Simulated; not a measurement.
### Question
Monolayer NbAs₄Si₂ (MA2Z4 (prismatic core, outer Z over the empty site)-type, P-6m2 in the vacuum cell, 7 atoms) is relaxed with the unnamed program at the PBE level (PAW). What in-plane lattice and thickness result?

### Answer
a = 3.682 Å; 9.96 Å between the outermost nuclei.

Electronic character: metallic. Work function: 4.95 eV. Gap with spin–orbit coupling: none.

The layer was typed in or built on a layer type; whether it exists free-standing was not checked. The cell was relaxed with PBE under the symmetry of its start; whether a distortion lowers the energy is not shown. The workflow began spin-polarised and lost its moments. The result is non-magnetic; the cell holds one Nb atom, so antiferromagnetic order between Nb atoms was not within reach. Spin–orbit coupling is left out wherever it is not named.

Potentials: the later of the program's two PAW sets.
